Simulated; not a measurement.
A relaxation computed with an electronic-structure code, from input to last step.

```yaml
crystal:
  lattice:
    - [-5.1716338825, 5.1716338825, 0.0]
    - [0.0, 5.1716338825, -5.1716338825]
    - [-5.1716338825, 0.0, -5.1716338825]
  atoms:
    - { symbol: Cs, position: [0.5, 0.5, 0.5] }
    - { symbol: Cs, position: [0.0, 0.0, 0.0] }
    - { symbol: Hg, position: [0.75, 0.75, 0.75] }
    - { symbol: Hg, position: [0.25, 0.25, 0.25] }
    - { symbol: Br, position: [0.0, 0.5, 0.0] }
    - { symbol: F, position: [0.5, 0.0, 0.5] }
    - { symbol: F, position: [0.0, 0.0, 0.5] }
    - { symbol: F, position: [0.5, 0.5, 0.0] }
    - { symbol: Br, position: [0.5, 0.0, 0.0] }
    - { symbol: Br, position: [0.0, 0.5, 0.5] }
basis:
  ecutwfc: 420
kpoints:
  mp_grid: { grid: [6, 6, 6] }
hamiltonian:
  xc: pbe
scf:
  occupations: { method: gaussian, width: 0.1 }
output:
  forces: true
  stress: true
  eigenvalues: true
relax:
  adjacent_minimum: "off"
  f_tol: 0.015
  max_steps: 60
  cell: { stress_tol: 0.15 }
```

```bash
dft run input.yaml --threads 2 --pin off --max-ram 5120MiB --backend cpu --events-out ev --progress --plain --runs-dir out
```

The calculation used DFT PBE, scalar-relativistic, plane waves, PAW.

Of 9 frames 9 are shown, positions in Å and forces in eV/Å; the SCF threshold varies from step to step. Steps run on the plane waves of an earlier cell, with a Pulay correction in the pressure. The basis is chosen afresh for the last frame, the zero of the energies, and at times for earlier ones too; energy and pressure step there, also at an unchanged geometry. Here that happened at step 7 (-3 meV/atom, 0.2 GPa); the frames before carry an error of that size.

```xyz
10
Lattice="-5.1716 5.1716 0.0000 0.0000 5.1716 -5.1716 -5.1716 0.0000 -5.1716" Properties=species:S:1:pos:R:3:forces:R:3 pbc="T T T" step=1 free_energy_over_end_meV_per_atom=68.09 pressure_GPa=1.80
Cs   -5.1716    5.1716   -5.1716    0.0000    0.0000    0.0000
Cs    0.0000    0.0000    0.0000    0.0000    0.0000    0.0000
Hg   -7.7575    7.7575   -7.7575    1.4950    0.0000    0.0000
Hg   -2.5858    2.5858   -2.5858   -1.4950    0.0000    0.0000
Br    0.0000    2.5858   -2.5858    0.0000    0.0000    0.0000
F    -5.1716    2.5858   -2.5858    0.0000    0.0000    0.0000
F    -2.5858    0.0000   -2.5858    0.0000    0.0000    0.0000
F    -2.5858    5.1716   -2.5858    0.0000    0.0000    0.0000
Br   -2.5858    2.5858    0.0000    0.0000    0.0000    0.0000
Br   -2.5858    2.5858   -5.1716    0.0000    0.0000    0.0000
10
Lattice="-5.2131 5.0544 0.0000 0.0000 5.0544 -5.3897 -5.2131 0.0000 -5.3897" Properties=species:S:1:pos:R:3:forces:R:3 pbc="T T T" step=2 free_energy_over_end_meV_per_atom=13.59 pressure_GPa=-0.24
Cs   -5.2131    5.0544   -5.3897    0.0000    0.0000    0.0000
Cs    0.0000    0.0000    0.0000    0.0000    0.0000    0.0000
Hg   -7.6223    7.5816   -8.0845    0.0791    0.0000    0.0000
Hg   -2.8039    2.5272   -2.6948   -0.0791    0.0000    0.0000
Br    0.0000    2.5272   -2.6948    0.0000    0.0000    0.0000
F    -5.2131    2.5272   -2.6948    0.0000    0.0000    0.0000
F    -2.6066    0.0000   -2.6948    0.0000    0.0000    0.0000
F    -2.6066    5.0544   -2.6948    0.0000    0.0000    0.0000
Br   -2.6066    2.5272    0.0000    0.0000    0.0000    0.0000
Br   -2.6066    2.5272   -5.3897    0.0000    0.0000    0.0000
10
Lattice="-5.2106 4.8742 0.0000 0.0000 4.8742 -5.4740 -5.2106 0.0000 -5.4740" Properties=species:S:1:pos:R:3:forces:R:3 pbc="T T T" step=3 free_energy_over_end_meV_per_atom=5.03 pressure_GPa=0.25
Cs   -5.2106    4.8742   -5.4740    0.0000    0.0000    0.0000
Cs    0.0000    0.0000    0.0000    0.0000    0.0000    0.0000
Hg   -7.5937    7.3113   -8.2110   -0.0851    0.0000    0.0000
Hg   -2.8276    2.4371   -2.7370    0.0851    0.0000    0.0000
Br    0.0000    2.4371   -2.7370    0.0000    0.0000    0.0000
F    -5.2106    2.4371   -2.7370    0.0000    0.0000    0.0000
F    -2.6053    0.0000   -2.7370    0.0000    0.0000    0.0000
F    -2.6053    4.8742   -2.7370    0.0000    0.0000    0.0000
Br   -2.6053    2.4371    0.0000    0.0000    0.0000    0.0000
Br   -2.6053    2.4371   -5.4740    0.0000    0.0000    0.0000
10
Lattice="-5.2883 4.7522 0.0000 0.0000 4.7522 -5.5536 -5.2883 0.0000 -5.5536" Properties=species:S:1:pos:R:3:forces:R:3 pbc="T T T" step=4 free_energy_over_end_meV_per_atom=3.45 pressure_GPa=0.05
Cs   -5.2883    4.7522   -5.5536    0.0000    0.0000    0.0000
Cs    0.0000    0.0000    0.0000    0.0000    0.0000    0.0000
Hg   -7.7336    7.1283   -8.3304    0.0699    0.0000    0.0000
Hg   -2.8430    2.3761   -2.7768   -0.0699    0.0000    0.0000
Br    0.0000    2.3761   -2.7768    0.0000    0.0000    0.0000
F    -5.2883    2.3761   -2.7768    0.0000    0.0000    0.0000
F    -2.6442    0.0000   -2.7768    0.0000    0.0000    0.0000
F    -2.6442    4.7522   -2.7768    0.0000    0.0000    0.0000
Br   -2.6442    2.3761    0.0000    0.0000    0.0000    0.0000
Br   -2.6442    2.3761   -5.5536    0.0000    0.0000    0.0000
10
Lattice="-5.2801 4.7820 0.0000 0.0000 4.7820 -5.5370 -5.2801 0.0000 -5.5370" Properties=species:S:1:pos:R:3:forces:R:3 pbc="T T T" step=5 free_energy_over_end_meV_per_atom=3.30 pressure_GPa=-0.01
Cs   -5.2801    4.7820   -5.5370    0.0000    0.0000    0.0000
Cs    0.0000    0.0000    0.0000    0.0000    0.0000    0.0000
Hg   -7.7124    7.1730   -8.3056    0.0196    0.0000    0.0000
Hg   -2.8478    2.3910   -2.7685   -0.0196    0.0000    0.0000
Br    0.0000    2.3910   -2.7685    0.0000    0.0000    0.0000
F    -5.2801    2.3910   -2.7685    0.0000    0.0000    0.0000
F    -2.6400    0.0000   -2.7685    0.0000    0.0000    0.0000
F    -2.6400    4.7820   -2.7685    0.0000    0.0000    0.0000
Br   -2.6400    2.3910    0.0000    0.0000    0.0000    0.0000
Br   -2.6400    2.3910   -5.5370    0.0000    0.0000    0.0000
10
Lattice="-5.2887 4.7765 0.0000 0.0000 4.7765 -5.5337 -5.2887 0.0000 -5.5337" Properties=species:S:1:pos:R:3:forces:R:3 pbc="T T T" step=6 free_energy_over_end_meV_per_atom=3.28 pressure_GPa=-0.01
Cs   -5.2887    4.7765   -5.5337    0.0000    0.0000    0.0000
Cs    0.0000    0.0000    0.0000    0.0000    0.0000    0.0000
Hg   -7.7203    7.1647   -8.3006   -0.0050    0.0000    0.0000
Hg   -2.8571    2.3882   -2.7669    0.0050    0.0000    0.0000
Br    0.0000    2.3882   -2.7669    0.0000    0.0000    0.0000
F    -5.2887    2.3882   -2.7669    0.0000    0.0000    0.0000
F    -2.6444    0.0000   -2.7669    0.0000    0.0000    0.0000
F    -2.6444    4.7765   -2.7669    0.0000    0.0000    0.0000
Br   -2.6444    2.3882    0.0000    0.0000    0.0000    0.0000
Br   -2.6444    2.3882   -5.5337    0.0000    0.0000    0.0000
10
Lattice="-5.2887 4.7765 0.0000 0.0000 4.7765 -5.5337 -5.2887 0.0000 -5.5337" Properties=species:S:1:pos:R:3:forces:R:3 pbc="T T T" step=7 free_energy_over_end_meV_per_atom=0.33 pressure_GPa=0.15
Cs   -5.2887    4.7765   -5.5337    0.0000    0.0000    0.0000
Cs    0.0000    0.0000    0.0000    0.0000    0.0000    0.0000
Hg   -7.7203    7.1647   -8.3006   -0.0052    0.0000    0.0000
Hg   -2.8571    2.3882   -2.7669    0.0052    0.0000    0.0000
Br    0.0000    2.3882   -2.7669    0.0000    0.0000    0.0000
F    -5.2887    2.3882   -2.7669    0.0000    0.0000    0.0000
F    -2.6444    0.0000   -2.7669    0.0000    0.0000    0.0000
F    -2.6444    4.7765   -2.7669    0.0000    0.0000    0.0000
Br   -2.6444    2.3882    0.0000    0.0000    0.0000    0.0000
Br   -2.6444    2.3882   -5.5337    0.0000    0.0000    0.0000
10
Lattice="-5.3014 4.7526 0.0000 0.0000 4.7526 -5.5711 -5.3014 0.0000 -5.5711" Properties=species:S:1:pos:R:3:forces:R:3 pbc="T T T" step=8 free_energy_over_end_meV_per_atom=0.15 pressure_GPa=0.03
Cs   -5.3014    4.7526   -5.5711    0.0000    0.0000    0.0000
Cs    0.0000    0.0000    0.0000    0.0000    0.0000    0.0000
Hg   -7.7399    7.1289   -8.3567   -0.0015    0.0000    0.0000
Hg   -2.8629    2.3763   -2.7856    0.0015    0.0000    0.0000
Br    0.0000    2.3763   -2.7856    0.0000    0.0000    0.0000
F    -5.3014    2.3763   -2.7856    0.0000    0.0000    0.0000
F    -2.6507    0.0000   -2.7856    0.0000    0.0000    0.0000
F    -2.6507    4.7526   -2.7856    0.0000    0.0000    0.0000
Br   -2.6507    2.3763    0.0000    0.0000    0.0000    0.0000
Br   -2.6507    2.3763   -5.5711    0.0000    0.0000    0.0000
10
Lattice="-5.3014 4.7526 0.0000 0.0000 4.7526 -5.5711 -5.3014 0.0000 -5.5711" Properties=species:S:1:pos:R:3:forces:R:3 pbc="T T T" step=9 free_energy_over_end_meV_per_atom=0.00 pressure_GPa=0.03
Cs   -5.3014    4.7526   -5.5711    0.0000    0.0000    0.0000
Cs    0.0000    0.0000    0.0000    0.0000    0.0000    0.0000
Hg   -7.7399    7.1289   -8.3567   -0.0015    0.0000    0.0000
Hg   -2.8629    2.3763   -2.7856    0.0015    0.0000    0.0000
Br    0.0000    2.3763   -2.7856    0.0000    0.0000    0.0000
F    -5.3014    2.3763   -2.7856    0.0000    0.0000    0.0000
F    -2.6507    0.0000   -2.7856    0.0000    0.0000    0.0000
F    -2.6507    4.7526   -2.7856    0.0000    0.0000    0.0000
Br   -2.6507    2.3763    0.0000    0.0000    0.0000    0.0000
Br   -2.6507    2.3763   -5.5711    0.0000    0.0000    0.0000
```

It took 8.2 min on 2 threads of Intel(R) Xeon(R) Processor @ 2.50GHz (Skylake/Cascade Lake), with other jobs on the host, peak memory 0.99 GiB.

Spin–orbit coupling is left out, which can shift energies with elements as heavy as these.